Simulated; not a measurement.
Input:

Zn2SeS:
```
Zn2SeS
1.0
    3.88561     0.00000     0.00000
    0.00000     3.88561     0.00000
    0.00000     0.00000     5.49308
Zn Se S
2 1 1
Direct
  0.50000   0.00000   0.76332
  0.00000   0.50000   0.23668
  0.00000   0.00000   0.50000
  0.50000   0.50000   0.00000
```

This is the PBEsol-relaxed structure.

**Question.** All from PBEsol in a plane-wave PAW code, unless another level is named. Estimate the electronic dielectric constant ε∞ (DFPT).

**Answer.** 6.74 (xx = yy), 6.73 (zz).

**Question.** Next, the static dielectric constant ε0 (ions relaxed, cell fixed)?

**Answer.** 9.69 (xx = yy), 9.67 (zz).

**Question.** Next, the Born charges (a third of the trace)?

**Answer.** Zn +1.99, Se -1.86, S -2.12 e.

**Question.** Give the largest static χ(2) component.

**Answer.** 38 pm/V.

Space group P-4m2. The first step of the workflow began from a Materials Project structure, measured or hypothetical; the Crystallography Open Database copy checked does not list it. Its standing as an ambient phase is unchecked. The cell was relaxed with PBEsol under the symmetry of its start; of distortions, only those at the zone centre were tested. Spin–orbit coupling is left out wherever it is not named.

Potentials: the later of the program's two PAW sets.
